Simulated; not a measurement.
Input:

Ca$_{6}$Sb$_{2}$PN:
```cif
data_Ca24N4P4Sb8
_chemical_formula_sum 'Ca24 Sb8 P4 N4'
_space_group_name_H-M_alt 'Fm-3m'
_space_group_IT_number 225
_space_group_name_Hall '-F 4 2 3'
_cell_length_a 10.19096
_cell_length_b 10.19096
_cell_length_c 10.19096
_cell_angle_alpha 90.000
_cell_angle_beta 90.000
_cell_angle_gamma 90.000
loop_
_atom_site_label
_atom_site_type_symbol
_atom_site_symmetry_multiplicity
_atom_site_Wyckoff_symbol
_atom_site_fract_x
_atom_site_fract_y
_atom_site_fract_z
_atom_site_occupancy
Ca1 Ca 24 e 0.00000 0.00000 0.26439 1
Sb1 Sb 8 c 0.25000 0.25000 0.25000 1
P1 P 4 a 0.00000 0.00000 0.00000 1
N1 N 4 b 0.50000 0.50000 0.50000 1
```
(The calculation used a cell of 10 atoms; values per cell refer to that cell.)

This is the r²SCAN-relaxed structure.

### Question
All from plane-wave PAW r²SCAN, unless another level is named. Predict the Bader charges.

### Answer
Ca +1.40, Sb -2.11, P -2.11, N -2.08 e.

The start of the workflow was typed in or built on a structure type; neither database checked (COD, Materials Project) lists it. Its standing as an ambient phase is unchecked. The cell was relaxed with r²SCAN under the symmetry of its start; its stability against distortions is not shown here. Spin–orbit coupling is left out wherever it is not named.

Potentials: the later of the program's two PAW sets.
